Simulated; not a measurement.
BeO (wurtzite), relaxed with PBE (plane waves, PAW): a = b = 2.7116 Å, c = 4.4042 Å, α = β = 90.00°, γ = 120.00°.

```
Quantity                         Result
-------------------------------  ------
gap (eV)                           7.46
ΔH_f (eV/atom)                    -2.72
B₀ by P(V) fit (GPa)                209
electron conductivity mass (mₑ)    0.58
```

**Question.** The same phase is relaxed and computed with r²SCAN in the same code. What are the cell and these values now?

**Answer.** a = b = 2.690 Å, c = 4.369 Å, α = β = 90.00°, γ = 120.00°.

gap (eV): 8.55
ΔH_f (eV/atom): -2.96
B₀ by P(V) fit (GPa): 225
electron conductivity mass (mₑ): 0.58

All cells were relaxed under the symmetry of their starts (and spin orders); stability against distortions was not tested throughout.

Potentials: the earlier of the program's two PAW sets.

The program is a plane-wave DFT code.

Formation energies count from the lowest solids of the elements computed at the same level, not from gases.
